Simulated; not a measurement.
An input:

Input:
```yaml
crystal:
  lattice:
    - [3.3292183593, 0.0, 0.0]
    - [-1.6646091797, 2.8831876739, 0.0]
    - [0.0, 0.0, 4.0947200874]
  atoms:
    - { symbol: Li, position: [0.3333333333, 0.6666666667, 0.75] }
    - { symbol: F, position: [0.6666666667, 0.3333333333, 0.75] }
    - { symbol: F, position: [0.3333333333, 0.6666666667, 0.25] }
    - { symbol: Li, position: [0.6666666667, 0.3333333333, 0.25] }
kpoints:
  mp_grid: { grid: [10, 10, 7] }
  band_path:
    path:
      - [[0.0, 0.0, 0.0], [0.5, 0.0, 0.0], [0.3333333333, 0.3333333333, 0.0], [0.0, 0.0, 0.0], [0.0, 0.0, 0.5], [0.5, 0.0, 0.5], [0.3333333333, 0.3333333333, 0.5], [0.0, 0.0, 0.5]]  # Γ-M-K-Γ-A-L-H-A
      - [[0.5, 0.0, 0.5], [0.5, 0.0, 0.0]]  # L-M
      - [[0.3333333333, 0.3333333333, 0.5], [0.3333333333, 0.3333333333, 0.0]]  # H-K
      - [VBM, CBM]
    npoints: 12
basis: { xc_grid: 2 }
hamiltonian:
  xc: pbe
  pseudopotentials: { paw: { folder: ./paw }, kind: paw }
scf:
  n_extra_bands: 8
  convergence: { dr2_threshold: 0.0000000001 }
  occupations: { method: fixed }
checkpoint: { write: static.run }
output:
  forces: true
  stress: true
  eigenvalues: true
  cutoff_correction: 700 eV
  dos:
    e_range: [-15.0, 12.0]
    de: 0.05
    nscf_kmesh: { grid: [14, 14, 10] }
    projected: { site_lists: { cell: [F, Li] } }
```

**Question.** How many symmetry operations and irreducible k-points will the run report?

**Answer.** 24 operations, 56 of 700 k-points.

**Question.** With a cutoff of 420 eV, how many plane waves at Γ?

**Answer.** 769.

It took around 8 core-seconds (rough) on shared server cores.

Space group P6_3/mmc. The start of the workflow was typed in or built on a structure type; neither database checked (COD, Materials Project) lists it. It is not the phase usual at ambient conditions (space group No. 225). The PBE relaxation kept the symmetry of its start; its stability against distortions is not shown here.

Potentials: the earlier of the program's two PAW sets.

The program is a plane-wave DFT code.
